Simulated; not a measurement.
Sc2CrC3: competing structures

Level of theory: DFT PBE, scalar-relativistic, plane waves, PAW. All cells share a 420 eV cutoff and Γ-centred k meshes spaced at most about 0.3 Å⁻¹ (about 0.25 or finer for metals, 2π included). Spin is collinear in cells that carry moments; the others ran without spin or lost their moments.

The zero of energy is the elements' standard structures at the same level; no fitted shifts are applied.

All energies are static (0 K, no zero-point motion). Only the structures computed here compete, so a lower one can exist. The reference form of C is held partly by dispersion forces, which this level lacks. Another magnetic order may lie lower.

Invented guesses were relaxed alike, and ends that match in structure, energy and magnetic state were merged. ΔE counts from the first row. Coordination counts C atoms around Cr and Sc (those within 1.25 times the shortest such distance or 1.15 times the sum of covalent radii, 1.27 where that leaves under three; a plus sign parts nearer from farther groups; the shortest distance is added where it exceeds 1.18 times the sum of covalent radii; a slash parts the counts of unlike sites). The ends were matched against large subsets of the Crystallography Open Database and the Materials Project, so a missing match doesn't prove that a structure is unreported.

```
#           reached from  type and space group  atoms  Å³/atom               coordination  ΔE (meV/atom)  gap on mesh (eV)                                            moments  in databases
1  Li3NdSb2 type (P-3m1)       P-3m1 (No. 164)      6     11.0                 Sc 6, Cr 6              0              0.00                                   parallel, 1.0 μB      no match
2            random cell      P6/mmm (No. 191)      6     10.8             Sc 2+3, Cr 2+6           1114              0.00                                               none      no match
3            random cell      P4/mmm (No. 123)      6     14.6  Sc 2/4, Cr 8+8 from 3.2 Å           1978              0.00  parallel, 3.4 μB, with smaller opposite ones on C      no match
4            random cell      P6/mmm (No. 191)      6     23.0      Sc 3, Cr 6 from 3.6 Å           2486              0.00  parallel, 4.4 μB, with smaller opposite ones on C      no match
```

The lowest: Space group P-3m1 (No. 164), trigonal, a = 3.131 Å, c = 7.774 Å. Sc has 6 C at 2.27–2.32 Å and 3 Cr at 3.10 Å; Cr is surrounded by 6 C at 2.10 Å and 6 Sc at 3.10 Å; around C on a site of symmetry 3m lie 3 Cr at 2.10 Å and 3 Sc at 2.32 Å; C on a site of symmetry -3m has 6 Sc at 2.27 Å. Its energy over the elements is −0.13 eV/atom. A negative formation energy is needed for stability but isn't enough: competing phases decide. The Crystallography Open Database (COD) lists this formula in space group No. 55, and no cell compared here matches those entries.

```
Sc Cr C
1.0
     3.13099    0.00000    0.00000
    -1.56549    2.71151    0.00000
     0.00000    0.00000    7.77365
Sc Cr C
2 1 3
Direct
  0.66667 0.33333 0.67627
  0.33333 0.66667 0.32373
  0.00000 0.00000 0.00000
  0.66667 0.33333 0.13757
  0.33333 0.66667 0.86243
  0.00000 0.00000 0.50000
```

The second: Space group P6/mmm (No. 191), hexagonal, a = 4.189 Å, c = 4.251 Å. Around Sc lie 2 C at 2.13 Å, 3 C at 2.42 Å, 3 Sc at 2.42 Å, 6 Cr at 3.22 Å and 6 C at 3.22 Å; around Cr lie 2 C at 2.13 Å, 6 C at 2.42 Å and 12 Sc at 3.22 Å; C on a site of symmetry 6/mmm is surrounded by 2 Cr at 2.13 Å and 6 Sc at 2.42 Å; C on a site of symmetry -6m2 has 2 Sc at 2.13 Å, 3 Cr at 2.42 Å and 3 C at 2.42 Å. Counting C atoms around Cr and Sc, the first has Sc 6, Cr 6 and the second has Sc 2+3, Cr 2+6. Cells relaxed within their symmetry can be saddle points.

Space group P6/mmm (No. 191). a = 4.189 Å, b = 4.189 Å, c = 4.251 Å, α = 90.00°, β = 90.00°, γ = 120.00°
| atom | site | symmetry | x | y | z |
| --- | --- | --- | --- | --- | --- |
| Sc | 2d | -6m2 | 0.3333 | 0.6667 | 0.5000 |
| Cr | 1a | 6/mmm | 0.0000 | 0.0000 | 0.0000 |
| C | 1b | 6/mmm | 0.0000 | 0.0000 | 0.5000 |
| C | 2c | -6m2 | 0.3333 | 0.6667 | 0.0000 |

Some types were kept out of the candidates beforehand, so the set may lack a known form.
